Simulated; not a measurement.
Input:

Input:
```yaml
crystal:
  lattice:
    - [7.5459982041, 1.8467479327, 0.0]
    - [-7.5459982041, 1.8467479327, 0.0]
    - [-3.5520225954, 0.0, 8.9295350856]
  atoms:
    - { symbol: Nb, position: [0.0, 0.0, 0.0] }
    - { symbol: Nb, position: [0.6382631959, 0.3617368041, 0.2890972589] }
    - { symbol: Nb, position: [0.3617368041, 0.6382631959, 0.7109027411] }
    - { symbol: Te, position: [0.6460321573, 0.3539678427, 0.0153594806] }
    - { symbol: Te, position: [0.3539678427, 0.6460321573, 0.9846405194] }
    - { symbol: Te, position: [0.2935134413, 0.7064865587, 0.3828830402] }
    - { symbol: Te, position: [0.7064865587, 0.2935134413, 0.6171169598] }
    - { symbol: Te, position: [0.9931706555, 0.0068293445, 0.6960063991] }
    - { symbol: Te, position: [0.0068293445, 0.9931706555, 0.3039936009] }
kpoints:
  mp_grid: { grid: [11, 11, 5] }
hamiltonian:
  xc: r2scan
  pseudopotentials: { paw: { folder: ./paw }, kind: paw }
scf:
  occupations: { method: gaussian, width: 0.05 }
relax:
  f_tol: 0.01
  max_steps: 60
  cell: { stress_tol: 0.008 }
output: { eigenvalues: true }
```

Output (shortened):

```
basis.fft_grid_basis auto: the FFT boxes are laid along the combinations [[1, 1, 0], [0, 1, 0], [0, 0, 1]] of the cell's own vectors, 3.693, 7.769 and 9.610 Å …
Pseudopotential: Nb, paw, valence charge 13
Pseudopotential: Te, paw, valence charge 16
Functional definition: r2SCAN
Crystal: 9 atoms, lattice volume = 248.876 Å³
Basis set: ecut = 500 eV, 6337 PW (Γ), FFT grids on a1+a2, a2, a3, exchange–correlation on 108×240×288 points (64 copies of the dense FFT grid, shifted against one another)
Bands: 81, of which v1, the nominal top of the filled ones, is band 68 counted from 1 (67 counted from 0)
Symmetry: 4 space group operations
Space group: C2/m (ITA 12), of the structure as read, at distance tolerance 6.3e-5 Å
k-points: 168 of 605
SCF 1 converged in 9 iterations: F = -55665.241631 eV  dr2 = 8.83e-8
relax step   1: F+E_penalty+E_count = -55665.24163122 eV  Δ(F+E_penalty+E_count) = +0.000e0 eV  max|allowed force component| = 1.071e-2 eV/Å  Δτ_max = 0.0000 Å  P = +0.030 GPa  Ω = 248.876 Å³  (9 SCF iters, dr2 threshold 1.00e-7 eV, accepted)
Crystal: 9 atoms, lattice volume = 249.678 Å³
Basis set: ecut = 500 eV, 6355 PW (Γ), FFT grids on a1+a2, a2, a3, exchange–correlation on 108×240×288 points (64 copies of the dense FFT grid, shifted against one another)
SCF 2 converged in 7 iterations: F = -55665.241218 eV  dr2 = 2.36e-9
relax step   2: F+E_penalty+E_count = -55665.24121830 eV  Δ(F+E_penalty+E_count) = +4.129e-4 eV  max|allowed force component| = 3.064e-2 eV/Å  Δτ_max = 0.0111 Å  P = -0.029 GPa  Ω = 249.678 Å³  energy of the carried Pulay correction = -1.334e-4 eV  (7 SCF …
Crystal: 9 atoms, lattice volume = 249.187 Å³
Basis set: ecut = 500 eV, 6345 PW (Γ), FFT grids on a1+a2, a2, a3, exchange–correlation on 108×240×288 points (64 copies of the dense FFT grid, shifted against one another)
SCF 3 converged in 10 iterations: F = -55665.241754 eV  dr2 = 1.16e-12
relax step   3: F+E_penalty+E_count = -55665.24175409 eV  Δ(F+E_penalty+E_count) = -1.229e-4 eV  max|allowed force component| = 3.355e-3 eV/Å  Δτ_max = 0.0046 Å  P = +0.009 GPa  Ω = 249.187 Å³  energy of the carried Pulay correction = -5.180e-5 eV  (10 SCF iters, accepted)
Crystal: 9 atoms, lattice volume = 249.328 Å³
Basis set: ecut = 500 eV, 6347 PW (Γ), FFT grids on a1+a2, a2, a3, exchange–correlation on 108×240×288 points (64 copies of the dense FFT grid, shifted against one another)
SCF 4 converged in 7 iterations: F = -55665.241795 eV  dr2 = 3.60e-10
relax step   4: F+E_penalty+E_count = -55665.24179452 eV  Δ(F+E_penalty+E_count) = -4.043e-5 eV  max|allowed force component| = 1.343e-3 eV/Å  Δτ_max = 0.0048 Å  P = +0.003 GPa  Ω = 249.328 Å³  energy of the carried Pulay correction = -7.534e-5 eV  (7 SCF …
Crystal: 9 atoms, lattice volume = 249.336 Å³
Basis set: ecut = 500 eV, 6351 PW (Γ), FFT grids on a1+a2, a2, a3, exchange–correlation on 108×240×288 points (64 copies of the dense FFT grid, shifted against one another)
SCF 5 converged in 7 iterations: F = -55665.241804 eV  dr2 = 2.02e-10
relax step   5: F+E_penalty+E_count = -55665.24180375 eV  Δ(F+E_penalty+E_count) = -9.234e-6 eV  max|allowed force component| = 1.172e-3 eV/Å  Δτ_max = 0.0017 Å  P = -0.004 GPa  Ω = 249.336 Å³  energy of the carried Pulay correction = -7.662e-5 eV  (7 SCF …
Crystal: 9 atoms, lattice volume = 249.336 Å³
SCF 6 converged in 6 iterations: F = -55665.241876 eV  dr2 = 4.56e-13
relax step   6: F+E_penalty+E_count = -55665.24187611 eV  Δ(F+E_penalty+E_count) = -7.236e-5 eV  max|allowed force component| = 1.168e-3 eV/Å  Δτ_max = 0.0000 Å  P = -0.004 GPa  Ω = 249.336 Å³  stress off target by 7.05e-3 GPa  SCF on the basis re-selected at …
SCF converged after 6 iterations
Stability not checked: this state was not tested for a lower state beside it, because too few of the mixer's solves of this state at the end of the SCF gave a …
Free energy (F): -55665.241876 eV
Harris-Foulkes:  -55665.241876 eV  (|F-HF|=7.28e-12)
Internal energy: -55665.237138 eV  (E = F + TS)
E sigma→0 (E₀):  -55665.239507 eV
Entropy (-TS):   -0.004739 eV (-0.527 meV/atom)
Fermi energy:    10.900760 eV
--- Per-component energies (eV) ---
  E_band       = -1946.393130
  E_kinetic    = 2142.808808
  E_local      = -12796.142789  (includes V_loc(G=0)·N_el)
  E_nonlocal   = 681.521398
  E_hartree    = 6037.400116
  E_xc         = -1155.385577
  E_vxc        = -1313.193202  (∫ρ·V_xc dr)
  E_paw        = -37476.564606  (= ΣΔE_a)
  E_vpaw       = -2816.248319  (= ΣTr[D̂ρ^β])
  E_aug_tail   = 0.000201  (compensation charges beyond the density's cutoff)
  E_vtau       = 80.060540  (kinetic-family band-sum trace: ∫τ·v_τ [+ j·A + Jᵃ·Aᵃ] dr)
  E_ewald      = -13100.006639
  E_core_change = 1.131951  (= ΣΔE_core)
  E_smearing   = -0.004739  (= −TS)
  E_closure    = 0.000000  (closes the sum)
  Σ components = -55665.241876   (vs F -55665.241876, Δ=0.00e0)
--- Forces (eV/Å), atoms counted from 1 ---
  atom   1  Nb     0.00000000     0.00000000     0.00000000
  atom   2  Nb    -0.00086322     0.00000000    -0.00000992
  atom   3  Nb     0.00086322     0.00000000     0.00000992
  atom   4  Te     0.00092198     0.00000000     0.00100088
  atom   5  Te    -0.00092198     0.00000000    -0.00100088
  atom   6  Te     0.00035046     0.00000000     0.00102359
  atom   7  Te    -0.00035046     0.00000000    -0.00102359
  atom   8  Te    -0.00116773     0.00000000    -0.00016797
  atom   9  Te     0.00116773     0.00000000     0.00016797
  max |Σ_I F_I| component: 2.17e-19 eV/Å
--- Stress (GPa, compression-positive) ---
       -0.004760       0.000000       0.003261
        0.000000      -0.007055       0.000000
        0.003261       0.000000       0.000278
  P = ⅓ Tr σ = -0.0038 GPa (-0.038 kbar)
--- Band table (eV; the first three rows and the last of 168) ---
  k-point 0: bands = ["-46.1595", "-46.1569", "-46.0948", "-26.6943", "-26.6941", "-26.6854", "-26.6845", "-26.6534", "-26.6521", "-26.6420", "-26.6419", "-26.6338", "-26.6337", "-26.6274", "-26.6274", "-26.6219", "-26.6210", "-26.6068", "-26.6065", …
  k-point 1: bands = ["-46.1595", "-46.1569", "-46.0948", "-26.6943", "-26.6941", "-26.6854", "-26.6845", "-26.6540", "-26.6515", "-26.6420", "-26.6419", "-26.6338", "-26.6336", "-26.6275", "-26.6273", "-26.6219", "-26.6210", "-26.6068", "-26.6068", …
  k-point 2: bands = ["-46.1594", "-46.1570", "-46.0948", "-26.6943", "-26.6941", "-26.6854", "-26.6845", "-26.6546", "-26.6510", "-26.6420", "-26.6419", "-26.6338", "-26.6336", "-26.6276", "-26.6272", "-26.6218", "-26.6210", "-26.6072", "-26.6069", …
  k-point 167: bands = ["-46.1594", "-46.1569", "-46.0948", "-26.6979", "-26.6906", "-26.6855", "-26.6843", "-26.6540", "-26.6515", "-26.6432", "-26.6409", "-26.6342", "-26.6331", "-26.6276", "-26.6272", "-26.6219", "-26.6209", "-26.6069", "-26.6068", …
--- Relaxed structure (5 steps of the walk, 4 accepted, 1 SCFs on fresh bases) ---
  F+E_penalty+E_count = -55665.24187611 eV   max|allowed force component| = 1.168e-3 eV/Å   (the final SCF, on the basis selected at the relaxed cell)
  cell:  # Å, volume = 249.3361 Å³
    - [7.544441851866584, 1.8476481823714668, -0.01684185732299325]
    - [-7.544441851866584, 1.8476481823714668, 0.01684185732299325]
    - [-3.5712197584067624, 0.0, 8.951496887253684]
  atoms:
    - { symbol: Nb, position: [4.0394513659096254e-55, 4.039451365909618e-55, 0.0] }
    - { symbol: Nb, position: [0.6382711726161981, 0.36172882738380163, 0.2893017803783697] }
    - { symbol: Nb, position: [0.36172882738380163, 0.638271172616198, 0.7106982196216303] }
    - { symbol: Te, position: [0.646240166875826, 0.35375983312417386, 0.016492940739636308] }
    - { symbol: Te, position: [0.3537598331241738, 0.646240166875826, 0.9835070592603635] }
    - { symbol: Te, position: [0.2937435947612666, 0.7062564052387332, 0.38348813086045647] }
    - { symbol: Te, position: [0.7062564052387331, 0.2937435947612666, 0.6165118691395437] }
    - { symbol: Te, position: [0.9933882552931557, 0.006611744706844058, 0.6967328253195632] }
    - { symbol: Te, position: [0.006611744706844058, 0.9933882552931557, 0.303267174680437] }
```

Cost: roughly 30 core-minutes on shared cores.

The first step of the workflow began from a Materials Project structure, measured or hypothetical; the Crystallography Open Database files this formula in space group No. 12, but the cells were not matched. Its standing as an ambient phase is unchecked. The r²SCAN relaxation kept the symmetry of its start; whether a distortion lowers the energy is not shown. The run is not spin-polarised. A crystal of weakly bound layers computed without a dispersion correction: the cell and the soft elastic constants depend strongly on that. Scalar-relativistic: spin–orbit coupling is off unless named, which matters more the heavier the elements.

Potentials: the earlier of the program's two PAW sets. The files were generated under PBE; for other functionals the program regenerates the frozen cores, and for LDA and PBEsol the local potential too.

The program is a plane-wave DFT code.
